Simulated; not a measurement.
Ge2Sb2Te5:
Space group P-3m1 (No. 164); a = b = 4.2484 Å, c = 17.3475 Å, α = β = 90.00°, γ = 120.00°

```json
[
 {"atom": "Ge", "site": "2d", "symmetry": "3m.", "x": "0.6667", "y": "0.3333", "z": "0.0987"},
 {"atom": "Sb", "site": "2c", "symmetry": "3m.", "x": "0.0000", "y": "0.0000", "z": "0.3116"},
 {"atom": "Te", "site": "1a", "symmetry": "-3m.", "x": "0.0000", "y": "0.0000", "z": "0.0000"},
 {"atom": "Te", "site": "2d", "symmetry": "3m.", "x": "0.3333", "y": "0.6667", "z": "0.1950"},
 {"atom": "Te", "site": "2d", "symmetry": "3m.", "x": "0.6667", "y": "0.3333", "z": "0.4097"}
]
```

Relaxed at zero pressure with r²SCAN+D4 in a plane-wave PAW code.

**Question.** The volume is raised by 6 % and shape and atoms relax at that volume. What pressure results, and how do the axes share the change?

**Answer.** -1.1 GPa; a 0.7 %, b 0.7 %, c 4.5 %; the energy rises by 8 meV/atom.

**Question.** The gap sampled on the k-mesh is 0.40 eV before. And after?

**Answer.** 0.76 eV.

**Question.** Give the new structure.

**Answer.** 
Space group P-3m1 (No. 164); a = 4.2792 Å, b = 4.2792 Å, c = 18.1242 Å, α = 90.00°, β = 90.00°, γ = 120.00°

```json
[
 {"atom": "Ge", "site": "2d", "symmetry": "3m.", "x": "0.6667", "y": "0.3333", "z": "0.0954"},
 {"atom": "Sb", "site": "2c", "symmetry": "3m.", "x": "0.0000", "y": "0.0000", "z": "0.3006"},
 {"atom": "Te", "site": "1a", "symmetry": "-3m.", "x": "0.0000", "y": "0.0000", "z": "0.0000"},
 {"atom": "Te", "site": "2d", "symmetry": "3m.", "x": "0.3333", "y": "0.6667", "z": "0.1883"},
 {"atom": "Te", "site": "2d", "symmetry": "3m.", "x": "0.6667", "y": "0.3333", "z": "0.3942"}
]
```

The phase is kept; no other phase was compared at this pressure.

Symmetry was held in the r²SCAN+D4 relaxation. At this level the phase is dynamically unstable (imaginary phonons). Scalar-relativistic: spin–orbit coupling is off unless named, which matters more the heavier the elements.

Potentials: the earlier of the program's two PAW sets. The files were generated under PBE; for other functionals the program regenerates the frozen cores, and for LDA and PBEsol the local potential too.
